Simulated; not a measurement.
## TiAl3-type PaGe3

Method: PBEsol, scalar-relativistic; collinear spin; PAW, 420 eV, 10×10×10 k-mesh, Gaussian smearing of 0.05 eV. The datasets are the program's generated set soft_2.

```
Pa Ge
1.0
    -2.03328    2.03328    4.64704
     2.03328   -2.03328    4.64704
     2.03328    2.03328   -4.64704
Pa Ge
1 3
Direct
  0.00000 0.00000 0.00000
  0.50000 0.50000 0.00000
  0.75000 0.25000 0.50000
  0.25000 0.75000 0.50000
```

The start was a prototype's sites filled with these elements, not a measured cell.

Magnetic state: non-magnetic, site spin moments none.

The cell is relaxed to zero pressure at this level.

Path: Γ–X–P–N–Γ–M–S | S0–Γ | X–R | G–M, with Γ = (0.000, 0.000, 0.000), X = (0.000, 0.000, 0.500), P = (0.250, 0.250, 0.250), N = (0.000, 0.500, 0.000), M = (0.500, 0.500, -0.500), S = (0.298, 0.702, -0.298), S0 = (-0.298, 0.298, 0.298), R = (-0.096, 0.096, 0.500), G = (0.500, 0.500, -0.096) in reciprocal vectors of the calculation's cell.

Q: Is it a metal or an insulator, and if it has a gap, where are the band edges on this path?

A: A metal: bands cross the Fermi level.

Levels between -6 and 2 eV from the Fermi level at the path's named points (both spins alike):
| point | below E_F (eV) | above E_F (eV) |
| --- | --- | --- |
| Γ | -4.78 -3.56 -3.00 -3.00 -2.55 -0.73 -0.73 | 1.12 1.12 1.20 1.41 1.70 |
| X | -4.76 -4.03 -2.56 -1.86 -0.09 | 0.54 0.66 1.07 1.12 1.21 1.42 |
| P | -5.48 -2.70 -2.13 -2.13 -0.26 | 0.20 0.20 1.09 1.09 1.21 1.37 |
| N | -4.81 -2.75 -1.36 -0.56 -0.44 -0.11 | 0.21 0.45 0.98 1.05 1.30 1.39 |
| M | -5.46 -2.45 -2.45 -1.26 -0.34 -0.18 -0.18 | 0.36 1.12 1.40 1.40 1.44 1.92 1.92 |
| S and S0 | -3.06 -2.71 -2.07 -1.28 -0.28 | 0.03 0.50 0.61 1.15 1.34 1.42 1.51 1.66 |
| R and G | -4.13 -4.06 -2.42 -2.27 -0.17 | 0.48 0.58 0.98 1.15 1.22 1.42 |

With 55 valence electrons in the calculation's cell and no magnetic order, the bands, two electrons each, can't all be full or empty: band theory demands a metal. (Only strong correlation, outside this picture, could make a Mott insulator of it.)

No spin–orbit coupling, a notable omission for heavy elements. The starting moments died out; a magnetic state reached from other starts isn't excluded.

Timing: a run of the calculation behind this (4 atoms in its input, 2 SCF iterations) took 63 s (wall time) on 4 threads of Arm Neoverse N1, with a peak memory of 1.3 GiB. Launch command: `dft run input.yaml --threads 4 --pin off --max-ram 4096MiB --backend cpu --events-out ev --progress --plain --runs-dir out`. The host was shared with other jobs. The program was a development build.
